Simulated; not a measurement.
The relaxed structure here is a generated cell of WC: the first start was made by a random draw of sites in a space group, and the end was not matched to a known phase here, so it may be hypothetical. Known forms of WC include space group No. 187.

A relaxed structure of WC. Method: r2SCAN (plane waves to 500 eV, PAW, scalar-relativistic).

```cif
data_C3W3
_chemical_formula_sum 'C3 W3'
_space_group_name_H-M_alt 'P 1'
_space_group_IT_number 1
_cell_length_a 5.29569
_cell_length_b 5.29569
_cell_length_c 2.86443
_cell_angle_alpha 90.000
_cell_angle_beta 90.000
_cell_angle_gamma 120.000
loop_
_space_group_symop_operation_xyz
  'x, y, z'
loop_
_atom_site_label
_atom_site_type_symbol
_atom_site_fract_x
_atom_site_fract_y
_atom_site_fract_z
_atom_site_occupancy
C1 C 0.50000 0.00000 0.00000 1
C2 C 0.00000 0.50000 0.00000 1
C3 C 0.50000 0.50000 0.00000 1
W1 W 0.33333 0.66667 0.50000 1
W2 W 0.66667 0.33333 0.50000 1
W3 W 0.00000 0.00000 0.50000 1
```

Task: Determine the symmetry and give the standard cell with its independent sites.

Result: Space group P6/mmm (No. 191); a = b = 5.296 Å, c = 2.864 Å, α = β = 90.00°, γ = 120.00°

```
atom  site  symmetry       x       y       z
----  ----  --------  ------  ------  ------
C       3f       mmm  0.0000  0.5000  0.0000
W       2d      -6m2  0.3333  0.6667  0.5000
W       1b     6/mmm  0.0000  0.0000  0.5000
```

Task: Give the shortest distances between elements (the closest pairs, up to four, under 3.6 Å).

Result: C–W 2.09 Å; C–C 2.65 Å; W–W 2.86 Å.

```json
{
  "volume_per_atom": "11.59 Å³",
  "density": "14.02 g/cm³",
  "band_gap": "no gap (metallic)",
  "Density of states at the Fermi level": "about 0.25 states/eV/atom (0.05 eV Fermi–Dirac broadening, 10×10×16 k-mesh)"
}
```

No spin polarisation in the result.

The run could not lose the symmetry of its start: the end is stationary, and may be a saddle point rather than a minimum.
